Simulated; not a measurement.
Si:
Space group I4/mmm (No. 139); a = b = 6.645 Å, c = 3.838 Å, α = β = γ = 90.00°

| atom | site | symmetry | x | y | z |
|---|---|---|---|---|---|
| Si | 8h | m.2m | 0.1787 | 0.1787 | 0.0000 |
(The calculation used a cell of 4 atoms; values per cell refer to that cell.)

Relaxed at zero pressure with PBEsol (plane waves, PAW).

Problem. The volume is raised by 3 % and shape and atoms relax at that volume. What pressure results, and how do the axes share the change?

Solution. -2.4 GPa; a 1.1 %, b 1.1 %, c 0.8 %; the energy rises by 5 meV/atom.

Problem. The gap sampled on the k-mesh is 0.16 eV before. And after?

Solution. 0.16 eV.

Problem. Give the new structure.

Solution. 
Space group I4/mmm (No. 139); a = b = 6.7155 Å, c = 3.8699 Å, α = β = γ = 90.00°

| atom | site | symmetry | x | y | z |
|---|---|---|---|---|---|
| Si | 8h | m.2m | 0.1785 | 0.1785 | 0.0000 |

The phase is kept; no other phase was compared at this pressure.

The workflow started from a Materials Project entry (that database holds measured and hypothetical structures alike); the Crystallography Open Database copy checked does not list it. It is not the phase usual at ambient conditions (space group No. 227). The cell was relaxed with PBEsol under the symmetry of its start; whether a distortion lowers the energy is not shown.

Potentials: the later of the program's two PAW sets.
